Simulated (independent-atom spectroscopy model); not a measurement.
**CeAl₈Cu₄: ion backscattering**

Material: CeAl₈Cu₄, density 5.118 g/cm³ (from a DFT-relaxed cell). Simulated ion backscattering from a thin film (Rutherford cross sections with L'Ecuyer screening, mean atomic weights, no energy loss or resonances); ideal resolution, and atoms about as light as the ion give no peak.

Conditions: 2 MeV ⁴He ions, scattering angle 170°.

| energy (keV) | assignment | relative intensity | kinematic factor | cross section (b/sr) |
| --- | --- | --- | --- | --- |
| 1105 | Al | 38.9 | 0.5525 | 0.212 |
| 1557 | Cu | 100.0 | 0.7785 | 1.09 |
| 1786 | Ce | 99.9 | 0.8928 | 4.37 |

Q: How do the shares of the listed intensity compare with the atomic fractions?

A: Cu: 41.9 % of the intensity, 30.8 % of the atoms; Ce: 41.8 % of the intensity, 7.7 % of the atoms; Al: 16.3 % of the intensity, 61.5 % of the atoms. The Rutherford cross section grows roughly as Z².
